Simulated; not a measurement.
ZnS:
```
ZnS
1.0
    1.92301     1.11025    15.75356
   -1.92301     1.11025    15.75356
    0.00000    -2.22050    15.75356
Zn S
5 5
Direct
  0.60000   0.60000   0.60000
  0.86663   0.86663   0.86663
  0.46658   0.46658   0.46658
  0.00004   0.00004   0.00004
  0.73331   0.73331   0.73331
  0.05000   0.05000   0.05000
  0.78319   0.78319   0.78319
  0.64996   0.64996   0.64996
  0.51656   0.51656   0.51656
  0.91659   0.91659   0.91659
```

Relaxed with PBE. Special points in fractions of this cell's reciprocal vectors: Γ (0.000, 0.000, 0.000); T (0.500, 0.500, 0.500); H2 (0.830, 0.170, 0.500); H0 (0.500, -0.170, 0.170); L (0.500, 0.000, 0.000); S0 (0.335, -0.335, 0.000); S2 (0.665, 0.000, 0.335); F (0.500, 0.000, 0.500).

**Question.** List the band energies nearest the valence-band maximum at these points for plane-wave PAW PBE.

**Answer.** In eV from the valence-band maximum; about four levels below and three above (degenerate sets whole), none deeper than 8.9 eV; points with the same levels are listed once.

| k | below | above |
|---|---|---|
| Γ | -0.32 -0.32 -0.31 -0.31 -0.06 0.00 0.00 | 2.06 3.13 3.21 |
| T | -0.09 -0.09 -0.09 -0.09 | 2.69 2.75 3.08 |
| H2 | -1.90 -1.69 -1.49 -1.35 | 4.42 4.51 4.84 |
| L | -1.34 -1.34 -1.32 -0.85 | 3.34 3.64 3.70 |
| S0 | -1.92 -1.69 -1.49 -1.35 | 4.40 4.62 4.65 |
| F | -1.50 -1.18 -0.99 -0.99 | 3.31 3.67 3.70 |

Space group R3m. The first step of the workflow began from a Materials Project structure, measured or hypothetical; the Crystallography Open Database files this formula in space group No. 160, but the cells were not matched. It is not the phase usual at ambient conditions (space group No. 186, 216). Symmetry was held in the PBE relaxation; whether a distortion lowers the energy is not shown.

Potentials: the later of the program's two PAW sets.
